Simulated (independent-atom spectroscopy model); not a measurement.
# Mg₂Ta₂CrO₈: neutron scattering length density

Material: Mg₂Ta₂CrO₈, density 6.367 g/cm³ (from a DFT-relaxed cell). Computed from tabulated neutron scattering lengths and cross sections; absorption goes as the wavelength, and magnetic scattering is left out.

Wavelength 1 Å.

* Scattering length density: 4.85 × 10⁻⁶ Å⁻²
* Critical q: 0.0156 Å⁻¹
* Absorption coefficient: 0.160 cm⁻¹
* Incoherent coefficient: 0.0131 cm⁻¹
* N × coherent cross section (no crystal structure): 0.356 cm⁻¹
* 1/e length, absorption and incoherent: 57.7 mm
* X-ray scattering length density at Cu Kα (rₑNΣf₁, Henke): 45.3 × 10⁻⁶ Å⁻²
